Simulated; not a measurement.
With PBE in a plane-wave PAW code, SnS in the orthorhombic phase (Cmcm; Sn on 4c, S on 4c) relaxes to a = 4.118 Å, b = 11.836 Å, c = 4.118 Å. Its formation energy from the elements is -0.44 eV/atom, with no fitted shifts.

The Kohn–Sham gap is 0.37 eV (indirect). The electron mass is 0.093, 0.75, 1.1 mₑ (principal values). The hole mass is 0.069, 0.16, 0.60 mₑ (principal values).

The bulk modulus is 22.1 GPa.

The workflow started from a Materials Project entry (that database holds measured and hypothetical structures alike); the Crystallography Open Database files this formula in space group No. 63, but the cells were not matched. It is not the phase usual at ambient conditions (space group No. 62). Symmetry was held in the PBE relaxation; whether a distortion lowers the energy is not shown. A crystal of weakly bound layers computed without a dispersion correction: the cell and the soft elastic constants depend strongly on that. The references are the lowest solids computed at this level, not always the standard phases. Spin–orbit coupling is left out wherever it is not named.

Potentials: the later of the program's two PAW sets.
